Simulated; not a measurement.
# Relaxation: YSi2

The command:

```bash
dft run input.yaml --threads 2 --pin off --max-ram 2560MiB --backend cpu --events-out ev --progress --plain --runs-dir out
```

Input:

```yaml
crystal:
  lattice:
    - [1.864551, 3.229495, 0.0]
    - [-1.864551, 3.229495, 0.0]
    - [0.0, 0.0, 4.341138]
  atoms:
    - { symbol: "Y", position: [0.0, 0.0, 0.0] }
    - { symbol: Si, position: [0.3333, 0.3334, 0.5] }
    - { symbol: Si, position: [0.6666, 0.6667, 0.5] }
  symmetry: { tolerance: 0.0003 }
kpoints:
  mp_grid: { grid: [10, 10, 8], shift: [0, 0, 0] }
magnetization:
  spin_polarized: false
scf:
  occupations: { method: fermi_dirac }
  lower_state_search: "off"
hamiltonian:
  pseudopotentials: { kind: paw }
  xc: r2scan
basis:
  ecutwfc: 500
  fft_grid_basis: typed
relax:
  max_steps: 60
  cell: { p_target: 0.0 }
output:
  forces: true
  stress: true
  eigenvalues: true
  bader: true
  populations: true
  elf: true
  write_potential: true
  volumetric_format: npy
  dos:
    e_range: [-12, 8]
    de: 0.05
    projected: { site_lists: { Si: [Si], "Y": ["Y"] } }
  write_density: true
checkpoint:
  read: saved_state
```

Origin of the cell: a known structure type with other elements, at an estimated volume, so it need not be a known compound.

The smearing width isn't typed, so it takes its default of 0.1 eV.

The saved state is a converged single point of the same cell.

Steps («new basis» is an SCF on plane waves selected anew at the same cell):

```tsv
step	ΔF (meV/atom)	max force component (eV/Å)	P (GPa)	volume (Å³)	SCF iterations	step was
1	0.0	0.000	16.74	52.28	6	accepted
2	-192.9	0.000	4.43	55.70	6	accepted
3	-230.3	0.000	3.59	55.42	6	accepted
4	-238.6	0.000	0.48	57.13	5	accepted
5	-239.0	0.000	-0.05	57.41	4	accepted
6	-239.0	0.000	0.00	57.38	4	accepted
7	-239.3	0.000	0.01	57.38	6	new basis
```

Step 1, with forces in eV/Å:

```xyz
3
Lattice="1.865 3.229 0.000 -1.865 3.229 0.000 0.000 0.000 4.341" Properties=species:S:1:pos:R:3:forces:R:3 pbc="T T T" step=1
Y     0.000    0.000    0.000    0.000    0.000    0.000
Si    0.000    2.153    2.171    0.000    0.000    0.000
Si    0.000    4.306    2.171    0.000    0.000    0.000
```

Step 2, with forces in eV/Å:

```xyz
3
Lattice="1.956 3.387 0.000 -1.956 3.387 0.000 0.000 0.000 4.204" Properties=species:S:1:pos:R:3:forces:R:3 pbc="T T T" step=2
Y     0.000    0.000    0.000    0.000    0.000    0.000
Si    0.000    2.258    2.102    0.000    0.000    0.000
Si    0.000    4.516    2.102    0.000    0.000    0.000
```

Step 3, with forces in eV/Å:

```xyz
3
Lattice="2.002 3.467 0.000 -2.002 3.467 0.000 0.000 0.000 3.992" Properties=species:S:1:pos:R:3:forces:R:3 pbc="T T T" step=3
Y     0.000    0.000    0.000    0.000    0.000    0.000
Si    0.000    2.312    1.996    0.000    0.000    0.000
Si    0.000    4.623    1.996    0.000    0.000    0.000
```

Step 4, with forces in eV/Å:

```xyz
3
Lattice="2.029 3.515 0.000 -2.029 3.515 0.000 0.000 0.000 4.005" Properties=species:S:1:pos:R:3:forces:R:3 pbc="T T T" step=4
Y     0.000    0.000    0.000    0.000    0.000    0.000
Si    0.000    2.343    2.002    0.000    0.000    0.000
Si    0.000    4.686    2.002    0.000    0.000    0.000
```

Step 7, with forces in eV/Å:

```xyz
3
Lattice="2.038 3.529 0.000 -2.038 3.529 0.000 0.000 0.000 3.990" Properties=species:S:1:pos:R:3:forces:R:3 pbc="T T T" step=7
Y     0.000    0.000    0.000    0.000    0.000    0.000
Si    0.000    2.353    1.995    0.000    0.000    0.000
Si    0.000    4.706    1.995    0.000    0.000    0.000
```

- Free energy lowered by: 239.3 meV/atom
- Volume change: 9.76 %
- Final pressure: 0.01 GPa
- Relaxation steps listed: 7

Caveats: no moments, though an odd count or open d shells may carry them; the relaxation held the start's symmetry, so the end may be a saddle point.

The run took 65 s on 2 threads of Arm Neoverse N1 (shared host), peak memory 0.63 GiB, from a saved density.
